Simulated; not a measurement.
Consider the following.

La:
```
La
1.0
    3.65249     0.00000     0.00000
   -1.82624     3.16315     0.00000
    0.00000     0.00000     5.97817
La
2
Direct
  0.33333   0.66667   0.25000
  0.66667   0.33333   0.75000
```

This is the PBEsol-relaxed structure.

Problem. All from plane-wave PAW PBEsol, unless another level is named. Estimate the Young's modulus.

Solution. 33.7 GPa.

Problem. Predict the highest zone-centre frequency.

Solution. 83 cm⁻¹.

Space group P6_3/mmc (hcp (Mg type)). The workflow started from an entry of the Crystallography Open Database (COD). Its sites differ from those of the usual phase in this space group: another stacking or structure type. The cell was relaxed with PBEsol under the symmetry of its start; whether a distortion lowers the energy is not shown. As this level gives no gap, phonon frequencies hold no LO–TO term and depend on the k-mesh and smearing (Fermi–Dirac, 0.1 eV here). Spin–orbit coupling is left out wherever it is not named.

Potentials: the earlier of the program's two PAW sets. The files were generated under PBE; for other functionals the program regenerates the frozen cores, and for LDA and PBEsol the local potential too.
